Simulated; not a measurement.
Zn₂SbN₃ (space group Cmc2_1)

```yaml
crystal:
  lattice:
    - [4.92217, -2.83452, 0.00000]
    - [4.92217, 2.83452, 0.00000]
    - [0.00000, 0.00000, 5.34227]
  atoms:
    - { symbol: Zn, position: [0.66382, 0.99207, 0.70558] }
    - { symbol: Zn, position: [0.33618, 0.00793, 0.20558] }
    - { symbol: Zn, position: [0.00793, 0.33618, 0.70558] }
    - { symbol: Zn, position: [0.99207, 0.66382, 0.20558] }
    - { symbol: Sb, position: [0.68019, 0.31981, 0.19540] }
    - { symbol: Sb, position: [0.31981, 0.68019, 0.69540] }
    - { symbol: N, position: [0.66850, 0.99914, 0.07891] }
    - { symbol: N, position: [0.33150, 0.00086, 0.57891] }
    - { symbol: N, position: [0.00086, 0.33150, 0.07891] }
    - { symbol: N, position: [0.99914, 0.66850, 0.57891] }
    - { symbol: N, position: [0.66026, 0.33974, 0.57533] }
    - { symbol: N, position: [0.33974, 0.66026, 0.07533] }
```

The slice is a (100) plane (indices of the conventional cell) through the point (0.664, 0.992, 0.706) (fractional), spanned by u = [001] and v = [1 -1 0] in vectors of this cell: u (5.34 Å) and v (5.67 Å, at 90° to u). It covers one period; positions are fractions (u, v).

Method: LDA (plane waves to 420 eV, PAW, scalar-relativistic). k mesh 6×6×5. These are valence fields of a PAW run, semicore shells included where kept as valence: close to a nucleus they are smooth pseudo fields. Spin-orbit coupling is left out, though Sb is heavy. This structure of Zn2SbN3 comes from the Materials Project and wasn't matched to a measured cell, so whether it has been observed is unchecked. Zn2SbN3 was relaxed with its symmetry unable to fall.

Three fields on this plane, each scaled to ten steps between its own extremes (0 low, 9 high; the total valence density on a logarithmic scale, the potential cut 8 eV below its top; x marks points blanked near nuclei; v = 0 in the bottom row):

Map A
```
|xxxx28xxxxxx96200012xxx|
|xxx227xxxxxx852000112xx|
|xx22258xxxx86410001111x|
|22212367887642100001112|
|11111134444321100000111|
|11000001111111000000000|
|00000000000000000000000|
|00000000000000000000000|
|00000000000000000000000|
|11000000000000000001111|
|32100000011111111234443|
|53100000111222212467776|
|75210001111xx222379xxx9|
|963100012xxxxxx249xxxxx|
|x74100112xxxxxx25xxxxxx|
|x84100122xxxxxx25xxxxxx|
|x84100122xxxxxx25xxxxxx|
|973100112xxxxxx249xxxxx|
|6321012222xxxx21379xxx9|
|22111257653221112467753|
|xx212589xxx74211113322x|
|xxx127xxxxxx852001112xx|
|xxxx28xxxxxx96200012xxx|
|xxxx28xxxxxxx6300012xxx|
```

Map B
```
|xxxx03xxxxxx48999850xxx|
|xxx025xxxxxx688988620xx|
|xx00577xxxx56788887500x|
|00257998766677889987520|
|55678999987777789999865|
|77889999988777889999988|
|88899999998878889999998|
|88889999998888899999998|
|88889999999888899999988|
|77788999998878899999988|
|77788999876556789999887|
|77788998652001468997766|
|67888886400xx004776xxx4|
|378898750xxxxxx055xxxxx|
|x68998630xxxxxx03xxxxxx|
|x69998620xxxxxx01xxxxxx|
|x79998630xxxxxx02xxxxxx|
|379999750xxxxxx044xxxxx|
|4678998630xxxx03675xxx1|
|00357887520000468886410|
|xx005773xxx35678998500x|
|xxx025xxxxxx689998620xx|
|xxxx03xxxxxx48999850xxx|
|xxxx01xxxxxxx8999750xxx|
```

Map C
```
|xxxx89xxxxxx96432347xxx|
|xxx978xxxxxx864222468xx|
|xx87668xxxx87542223568x|
|77654567787764321234567|
|44433344555543211123344|
|32211122334332210112233|
|21100001222221100001122|
|11100000111211000001112|
|22100001112211000011222|
|33210011223322111123333|
|44321112344444322344555|
|65422123456776544567777|
|76432234579xx976678xxx9|
|975322357xxxxxx879xxxxx|
|x75322358xxxxxx98xxxxxx|
|x85322369xxxxxx99xxxxxx|
|x85322368xxxxxx98xxxxxx|
|975322457xxxxxx879xxxxx|
|8754334678xxxx86679xxx9|
|87654567899887655578899|
|xx876689xxx97643345689x|
|xxx878xxxxxx864323468xx|
|xxxx89xxxxxx96422347xxx|
|xxxx99xxxxxxx6422347xxx|
```

**Question.** Assign the maps to these fields: electron localisation function (ELF); valence electron density; electrostatic potential energy of an electron, from the cell's mean.

**Answer.** A is the electron localisation function (ELF); B is the electrostatic potential energy of an electron, from the cell's mean; C is the valence electron density.
